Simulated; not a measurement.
SrGa₂H₂:
```
SrGa2H2
1.0
    4.41908     0.00000     0.00000
   -2.20954     3.82704     0.00000
    0.00000     0.00000     4.72372
Sr Ga H
1 2 2
Direct
  0.00000   0.00000   0.00000
  0.33333   0.66667   0.46554
  0.66667   0.33333   0.53446
  0.33333   0.66667   0.10482
  0.66667   0.33333   0.89518
```

Relaxed with PBE. Special points in fractions of this cell's reciprocal vectors: Γ (0.000, 0.000, 0.000); M (0.500, 0.000, 0.000); K (0.333, 0.333, 0.000); A (0.000, 0.000, 0.500); L (0.500, 0.000, 0.500); H (0.333, 0.333, 0.500).

Task: List the band energies nearest the Fermi level at these points for plane-wave PAW PBE.

Result: In eV from the Fermi level; about four levels below and three above (degenerate sets whole), none deeper than 8.9 eV; points with the same levels are listed once.

| k | below | above |
|---|---|---|
| Γ | -4.78 -3.58 -0.57 -0.57 | 0.12 3.45 3.45 |
| M | -3.20 -2.21 -1.27 -0.16 | 1.57 2.47 3.14 |
| K | -7.45 -7.45 -3.47 -2.45 -2.45 | 0.99 0.99 3.12 |
| A | -7.27 -2.43 | 0.37 0.38 0.38 |
| L | -6.47 -4.39 -4.26 -1.67 | 1.43 3.25 4.59 |
| H | -7.14 -7.14 -4.24 -4.24 -2.54 | 2.10 4.00 4.00 |

Space group P-3m1. The first step of the workflow began from a Materials Project structure, measured or hypothetical; the Crystallography Open Database files this formula in space group No. 164, but the cells were not matched. Whether it is the stable phase at ambient conditions was not checked. The PBE relaxation kept the symmetry of its start; its stability against distortions is not shown here. Scalar-relativistic: spin–orbit coupling is off unless named, which matters more the heavier the elements.

Potentials: the later of the program's two PAW sets.
